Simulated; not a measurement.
The relaxed structure here is a generated cell of MoS2: the first start was made by placing the elements on the sites of a structure type, and the end was not matched to a known phase here, so it may be hypothetical. Known forms of MoS2 include space group No. 160, 194.

One stationary structure of MoS2. Space group Fd-3m (No. 227), AFLOW prototype AB2_cF48_227_c_e (as in Ti2C). The numbers are results of PBE (plane waves to 420 eV, PAW, scalar-relativistic), not measurements.

```cif
data_Mo16S32
_chemical_formula_sum 'Mo16 S32'
_space_group_name_H-M_alt 'Fd-3m :1'
_space_group_IT_number 227
_space_group_name_Hall 'F 4d 2 3 -1d'
_cell_length_a 9.45068
_cell_length_b 9.45068
_cell_length_c 9.45068
_cell_angle_alpha 90.000
_cell_angle_beta 90.000
_cell_angle_gamma 90.000
loop_
_atom_site_label
_atom_site_type_symbol
_atom_site_symmetry_multiplicity
_atom_site_Wyckoff_symbol
_atom_site_fract_x
_atom_site_fract_y
_atom_site_fract_z
_atom_site_occupancy
Mo1 Mo 16 c 0.12500 0.12500 0.12500 1
S1 S 32 e 0.38221 0.38221 0.38221 1
```
(The calculation used a cell of 12 atoms; values per cell refer to that cell.)

```yaml
volume_per_atom: 17.59 Å³
band_gap: zero (metallic)
Density of states at the Fermi level: about 0.65 states/eV/atom (0.05 eV Fermi–Dirac broadening, 7×7×7 k-mesh)
shortest_distances: Mo–S 2.43 Å; S–S 3.15 Å; Mo–Mo 3.34 Å
k-mesh: 7×7×7
```

Band energies at high-symmetry points (eV from the Fermi level; labels of this space group; no spin-orbit coupling), from −5 eV up to 1.4 eV:

| point | energies |
|---|---|
| Γ | -4.38 -4.38 -4.05 -4.05 -4.05 -3.55 -3.55 -3.55 -2.32 -2.32 -2.32 -2.24 -2.24 -2.22 -2.22 -2.22 -2.03 -0.71 -0.71 -0.71 -0.46 -0.46 -0.46 0.71 0.71 0.71 1.23 1.23 1.23 |
| X | -4.58 -4.58 -4.27 -4.27 -4.15 -4.15 -3.97 -3.97 -3.81 -3.81 -3.62 -3.62 -3.35 -3.35 -2.30 -2.30 -1.86 -1.86 -1.41 -1.41 -0.02 -0.02 0.58 0.58 0.88 0.88 1.05 1.05 |
| U | -4.71 -4.56 -4.51 -4.31 -4.20 -4.15 -3.83 -3.72 -3.48 -3.44 -3.26 -2.90 -2.89 -2.67 -2.64 -2.14 -1.72 -1.13 -0.66 -0.21 -0.12 0.14 0.65 0.68 0.87 1.04 1.05 1.33 1.37 |
| K | -4.71 -4.56 -4.51 -4.31 -4.20 -4.15 -3.83 -3.72 -3.48 -3.44 -3.26 -2.90 -2.89 -2.67 -2.64 -2.14 -1.72 -1.13 -0.66 -0.21 -0.12 0.14 0.65 0.68 0.87 1.04 1.05 1.33 1.37 |
| L | -4.81 -4.81 -4.47 -4.32 -4.29 -4.29 -4.09 -4.09 -4.08 -3.02 -2.48 -2.48 -2.33 -2.33 -1.58 -1.41 -1.41 -1.05 -1.05 -0.55 0.07 0.27 0.27 0.34 0.34 0.50 0.70 1.20 1.20 |
| W | -4.79 -4.79 -4.56 -4.56 -4.20 -4.20 -4.04 -4.04 -3.64 -3.64 -3.30 -3.30 -2.82 -2.82 -2.67 -2.67 -2.22 -2.22 -0.58 -0.58 -0.38 -0.38 0.43 0.43 0.77 0.77 1.11 1.11 1.37 1.37 |

The calculation was run without spin polarisation, so the non-magnetic state is an assumption here, not a finding.

The run could not lose the symmetry of its start: the end is stationary, and may be a saddle point rather than a minimum.
